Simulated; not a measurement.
A starting guess for Yb:

```
CELL_PARAMETERS angstrom
      0.00000     2.74500     2.74500
      2.74500     0.00000     2.74500
      2.74500     2.74500     0.00000
ATOMIC_POSITIONS crystal
  Yb 0.00000 0.00000 0.00000
```
Starting moments (μB, in the order of the atoms Yb): 1.0.

Question: What pressure does PBEsol (plane waves, PAW) find here?

Answer: -3.4 GPa.

Question: Cell and atoms are relaxed under the start's symmetry. What changes?

Answer: The volume shrinks by 21.2 % and the energy changes by -110 meV/atom; space group Fm-3m. Structure at the end of this first relaxation, on a coarse k-mesh:
```
CELL_PARAMETERS angstrom
      0.00000     2.53534     2.53534
      2.53534     0.00000     2.53534
      2.53534     2.53534     0.00000
ATOMIC_POSITIONS crystal
  Yb 0.00000 0.00000 0.00000
```

The cell was relaxed with PBEsol under the symmetry of its start. The workflow began spin-polarised and lost its moments. The 4f shell is in the valence. No Hubbard U is applied. Spin–orbit coupling is left out wherever it is not named.

Potentials: the later of the program's two PAW sets.
